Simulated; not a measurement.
Theory: DFT PBE, scalar-relativistic, plane waves, PAW.

Cutoff 420 eV; k points 6×6×6 on the computed 5-atom cell (Γ-centred); Gaussian smearing, width 0.05 eV; no spin polarisation.

Structure with the computed forces (eV/Å) in the last three columns:

```xyz
5
Lattice="6.1132 0.0000 0.0000 0.0000 6.1132 0.0000 0.0000 0.0000 6.1132" Properties=species:S:1:pos:R:3:forces:R:3 pbc="T T T" pressure_GPa=-0.48
Ba    0.0000    3.0566    3.0566    0.0420    0.0000    0.0000
Ba    3.0566    0.0000    3.0566   -0.0510    0.0000    0.0000
Ba    3.0566    3.0566    0.0000   -0.0510    0.0000    0.0000
Sb    0.0900    0.0000    0.0000    0.0090    0.0000    0.0000
P     3.0566    3.0566    3.0566    0.0510    0.0000    0.0000
```

Stress tensor (GPa, compression positive):

```
-0.48  0.00  0.00
 0.00 -0.49  0.00
 0.00  0.00 -0.49
```

The PBE single point behind this (5 atoms in its input) took 30 s on one thread (processor not recorded). The program was a development build.
